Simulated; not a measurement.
Input file for the program:

Input:
```yaml
crystal:
  lattice:
    - [0.0, 2.116289, 2.116289]
    - [2.116289, 0.0, 2.116289]
    - [2.116289, 2.116289, 0.0]
  atoms:
    - { symbol: N, position: [0.0, 0.0, 0.0] }
    - { symbol: Ta, position: [0.5, 0.5, 0.5] }
kpoints:
  mp_grid: { grid: [10, 10, 10] }
basis: { xc_grid: 2 }
hamiltonian:
  xc: pbe
  pseudopotentials: { kind: paw }
scf:
  occupations: { method: gaussian, width: 0.05 }
relax:
  f_tol: 0.02
  max_steps: 150
  cell: {}
output: { eigenvalues: true }
```

Output (shortened):

```
Pseudopotential: N, paw, valence charge 5
Pseudopotential: Ta, paw, valence charge 13
Functional definition: PBE
Crystal: 2 atoms, lattice volume = 18.956 Å³
Basis set: ecut = 420 eV, 339 PW (Γ), exchange–correlation on 48×48×48 points (8 copies of the dense FFT grid, shifted against one another)
Bands: 13, of which v1, the nominal top of the filled ones, is band 9 counted from 1 (8 counted from 0)
Symmetry: 48 space group operations
Space group: Fm-3m (ITA 225), of the structure as read, at distance tolerance 2.7e-5 Å
k-points: 47 of 1000
automatic band count: the SCF goes on with 17 bands, as 13 were too few: the levels above may hold too much charge
SCF 1 converged in 6 iterations: F = -10317.529711 eV  dr2 = 4.14e-11
relax step   1: F+E_penalty+E_count = -10317.52971103 eV  Δ(F+E_penalty+E_count) = +0.000e0 eV  max|allowed force component| = 0.0 eV/Å  Δτ_max = 0.0000 Å  P = +55.838 GPa  Ω = 18.956 Å³  (6 SCF iters, dr2 threshold 1.00e-7 eV, accepted)
Crystal: 2 atoms, lattice volume = 21.866 Å³
Basis set: ecut = 420 eV, 411 PW (Γ), exchange–correlation on 48×48×48 points (8 copies of the dense FFT grid, shifted against one another)
Bands: 17, of which v1, the nominal top of the filled ones, is band 9 counted from 1 (8 counted from 0)
SCF 2 converged in 6 iterations: F = -10317.906486 eV  dr2 = 1.56e-9
relax step   2: F+E_penalty+E_count = -10317.90648627 eV  Δ(F+E_penalty+E_count) = -3.768e-1 eV  max|allowed force component| = 0.0 eV/Å  Δτ_max = 0.0000 Å  P = -5.966 GPa  Ω = 21.866 Å³  energy of the carried Pulay correction = -9.418e-3 eV  (6 SCF iters, …
Crystal: 2 atoms, lattice volume = 21.547 Å³
SCF 3 converged in 6 iterations: F = -10317.914592 eV  dr2 = 7.09e-11
relax step   3: F+E_penalty+E_count = -10317.91459167 eV  Δ(F+E_penalty+E_count) = -8.105e-3 eV  max|allowed force component| = 0.0 eV/Å  Δτ_max = 0.0000 Å  P = -1.139 GPa  Ω = 21.547 Å³  energy of the carried Pulay correction = -8.451e-3 eV  (6 SCF iters, …
Crystal: 2 atoms, lattice volume = 21.476 Å³
SCF 4 converged in 6 iterations: F = -10317.915064 eV  dr2 = 3.89e-12
relax step   4: F+E_penalty+E_count = -10317.91506407 eV  Δ(F+E_penalty+E_count) = -4.724e-4 eV  max|allowed force component| = 0.0 eV/Å  Δτ_max = 0.0000 Å  P = -0.015 GPa  Ω = 21.476 Å³  energy of the carried Pulay correction = -8.234e-3 eV  (6 SCF iters, …
Crystal: 2 atoms, lattice volume = 21.476 Å³
SCF 5 converged in 6 iterations: F = -10317.930352 eV  dr2 = 3.92e-13
relax step   5: F+E_penalty+E_count = -10317.93035181 eV  Δ(F+E_penalty+E_count) = -1.529e-2 eV  max|allowed force component| = 0.0 eV/Å  Δτ_max = 0.0000 Å  P = +0.929 GPa  Ω = 21.476 Å³  stress off target by 9.29e-1 GPa  SCF on the basis re-selected at this …
Crystal: 2 atoms, lattice volume = 21.535 Å³
SCF 6 converged in 6 iterations: F = -10317.930343 eV  dr2 = 2.44e-12
relax step   6: F+E_penalty+E_count = -10317.93034269 eV  Δ(F+E_penalty+E_count) = +9.120e-6 eV  max|allowed force component| = 0.0 eV/Å  Δτ_max = 0.0000 Å  P = +0.022 GPa  Ω = 21.535 Å³  energy of the carried Pulay correction = -1.821e-4 eV  (6 SCF iters, …
Crystal: 2 atoms, lattice volume = 21.535 Å³
SCF 7 converged in 8 iterations: F = -10317.930505 eV  dr2 = 3.28e-18
relax step   7: F+E_penalty+E_count = -10317.93050490 eV  Δ(F+E_penalty+E_count) = -1.622e-4 eV  max|allowed force component| = 0.0 eV/Å  Δτ_max = 0.0000 Å  P = +0.027 GPa  Ω = 21.535 Å³  stress off target by 2.65e-2 GPa  SCF on the basis re-selected at this …
SCF converged after 8 iterations
Stability not checked: this state was not tested for a lower state beside it, because too few of the mixer's solves of this state at the end of the SCF gave a …
Free energy (F): -10317.930505 eV
Harris-Foulkes:  -10317.930505 eV  (|F-HF|=0.00e0)
Internal energy: -10317.929309 eV  (E = F + TS)
E sigma→0 (E₀):  -10317.929907 eV
Entropy (-TS):   -0.001196 eV (-0.598 meV/atom)
Fermi energy:    21.454559 eV
--- Per-component energies (eV) ---
  E_band       = -49.037720
  E_kinetic    = 500.391885
  E_local      = -591.658223  (includes V_loc(G=0)·N_el)
  E_nonlocal   = 59.812081
  E_hartree    = 198.715157
  E_xc         = -279.966118
  E_vxc        = -282.436364  (∫ρ·V_xc dr)
  E_paw        = -8524.218113  (= ΣΔE_a)
  E_vpaw       = -132.577568  (= ΣTr[D̂ρ^β])
  E_aug_tail   = 0.000155  (compensation charges beyond the density's cutoff)
  E_ewald      = -1681.006133
  E_smearing   = -0.001196  (= −TS)
  E_closure    =  0.000000  (closes the sum)
  Σ components = -10317.930505   (vs F -10317.930505, Δ=0.00e0)
--- Forces (eV/Å), atoms counted from 1 ---
  atom   1  N      0.00000000     0.00000000     0.00000000
  atom   2  Ta     0.00000000     0.00000000     0.00000000
  max |Σ_I F_I| component: 0.0 eV/Å
--- Stress (GPa, compression-positive) ---
        0.026517       0.000000       0.000000
        0.000000       0.026517       0.000000
        0.000000       0.000000       0.026517
  P = ⅓ Tr σ = 0.0265 GPa (0.265 kbar)
--- Band table (eV; the first three rows and the last of 47) ---
  k-point 0: bands = ["-48.0907", "-14.3413", "-14.3413", "-14.3413", "2.6788", "17.6333", "17.6333", "17.6333", "19.3437", "19.3437", "19.3437", "21.4839", "21.4839", "22.8109", "30.5826", "45.2302", "45.2302"]
  k-point 1: bands = ["-48.0856", "-14.4246", "-14.3489", "-14.3489", "2.9102", "16.5361", "16.9004", "16.9004", "19.6965", "19.6965", "19.7623", "22.3835", "22.3835", "23.5161", "31.2947", "42.3941", "43.5926"]
  k-point 2: bands = ["-48.0724", "-14.6368", "-14.3687", "-14.3687", "3.5426", "14.7186", "15.7250", "15.7250", "20.2963", "20.4978", "20.4978", "24.2390", "24.2390", "24.9762", "32.9452", "39.2026", "40.4740"]
  k-point 46: bands = ["-48.0201", "-14.8918", "-14.7614", "-14.6343", "4.4822", "14.2624", "14.6525", "14.7782", "20.1210", "22.3230", "24.9039", "25.1772", "26.0114", "30.6348", "32.2055", "34.1906", "36.6375"]
--- Relaxed structure (5 steps of the walk, 5 accepted, 2 SCFs on fresh bases) ---
  F+E_penalty+E_count = -10317.93050490 eV   max|allowed force component| = 0.0 eV/Å   (the final SCF, on the basis selected at the relaxed cell)
  cell:  # Å, volume = 21.5346 Å³
    - [0.0, 2.208184254133409, 2.208184254133409]
    - [2.208184254133409, 0.0, 2.208184254133409]
    - [2.208184254133409, 2.208184254133409, 0.0]
  atoms:
    - { symbol: N, position: [0.0, 0.0, 0.0] }
    - { symbol: Ta, position: [0.49999999999999994, 0.49999999999999994, 0.49999999999999994] }
```

Cost: very roughly 8 core-seconds on shared cores.

The PBE relaxation kept the symmetry of its start. The run is not spin-polarised. Scalar-relativistic: spin–orbit coupling is off unless named, which matters more the heavier the elements.

Potentials: the later of the program's two PAW sets.

The program is a plane-wave DFT code.
